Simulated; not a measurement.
The relaxed structure here is a generated cell of TiB2: the first start was made by placing the elements on the sites of a structure type, and the end was not matched to a known phase here, so it may be hypothetical. Known forms of TiB2 include space group No. 191.

One stationary structure of TiB2. Method: r2SCAN (plane waves to 500 eV, PAW, scalar-relativistic).

```cif
data_B4Ti2
_chemical_formula_sum 'B4 Ti2'
_space_group_name_H-M_alt 'P 1'
_space_group_IT_number 1
_cell_length_a 5.08866
_cell_length_b 4.65997
_cell_length_c 3.86010
_cell_angle_alpha 72.662
_cell_angle_beta 60.944
_cell_angle_gamma 46.394
loop_
_space_group_symop_operation_xyz
  'x, y, z'
loop_
_atom_site_label
_atom_site_type_symbol
_atom_site_fract_x
_atom_site_fract_y
_atom_site_fract_z
_atom_site_occupancy
B1 B 0.63092 0.36908 0.63092 1
B2 B 0.36908 0.63092 0.36908 1
B3 B 0.61908 0.88092 0.61908 1
B4 B 0.88092 0.61908 0.88092 1
Ti1 Ti 0.00000 0.00000 0.00000 1
Ti2 Ti 0.25000 0.25000 0.25000 1
```

### Question
Determine the symmetry and give the standard cell with its independent sites.

### Answer
Space group Fddd, origin choice 1 (No. 70); a = 4.631 Å, b = 6.177 Å, c = 8.088 Å, α = β = γ = 90.00°

```tsv
atom	site	symmetry	x	y	z
B	16f	.2.	0.0000	0.3691	0.0000
Ti	8a	222	0.0000	0.0000	0.0000
```

### Question
Give the shortest distances between elements (the closest pairs, up to four, under 3.6 Å).

### Answer
B–B 1.62 Å; B–Ti 2.28 Å; Ti–Ti 2.80 Å.

```json
{
  "volume_per_atom": "9.64 Å³",
  "density": "3.99 g/cm³",
  "band_gap": "zero (metallic)",
  "Density of states at the Fermi level": "about 0.26 states/eV/atom (0.05 eV Fermi–Dirac broadening, 14×14×14 k-mesh)"
}
```

No spin polarisation in the result.

The run could not lose the symmetry of its start, so the end can be a saddle point.
